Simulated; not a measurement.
# Is this Mg2ZnO3 stable against decomposition?

All numbers below come from DFT PBE, scalar-relativistic, plane waves, PAW. All cells share a 420 eV cutoff and Γ-centred k meshes spaced at most about 0.3 Å⁻¹ (about 0.25 or finer for metals, 2π included). No spin polarisation.

Energies over the elements count from the elements' standard structures at the same level (O₂ as a molecule), with no fitted energy shifts.

All energies are static (0 K, no zero-point motion).

The competitors are the elements and 18 reference phases of this chemical system (from databases or known types, among them Mg15Zn, Mg2Zn, Mg2Zn11, Mg2ZnO3, Mg3Zn, Mg3ZnO4, Mg5Zn, MgO), relaxed at the same level; some compounds that the Crystallography Open Database lists (Mg21Zn25, Mg4Zn7) aren't among them, so the margin is a lower bound.

The candidate was reached from: random cell.

```yaml
crystal:
  lattice:
    - [5.14533, 0.00000, 0.00000]
    - [-2.57267, 4.45599, 0.00000]
    - [0.00000, 0.00000, 3.66200]
  atoms:
    - { symbol: Mg, position: [0.33333, 0.66667, 0.50000] }
    - { symbol: Mg, position: [0.66667, 0.33333, 0.50000] }
    - { symbol: Zn, position: [0.00000, 0.00000, 0.00000] }
    - { symbol: O, position: [0.00000, 0.00000, 0.50000] }
    - { symbol: O, position: [0.33333, 0.66667, 0.00000] }
    - { symbol: O, position: [0.66667, 0.33333, 0.00000] }
```

Problem. Into what would it decompose?

Solution. Its formation energy is -1.301 eV/atom. The lowest competing mixture at this composition is this:

```tsv
phase	space group	source	share of atoms	ΔE_f (eV/atom)
MgO	Fm-3m (No. 225)	Materials Project	0.6667	-2.685
ZnO	P6_3mc (No. 186)	Materials Project	0.3333	-1.424
```

The mixture lies at -2.265 eV/atom, and the candidate lies at least 0.96 eV/atom above it. The candidate matches no cell in the subsets of the Crystallography Open Database and the Materials Project at hand. The margin is far too high for a likely synthesis.
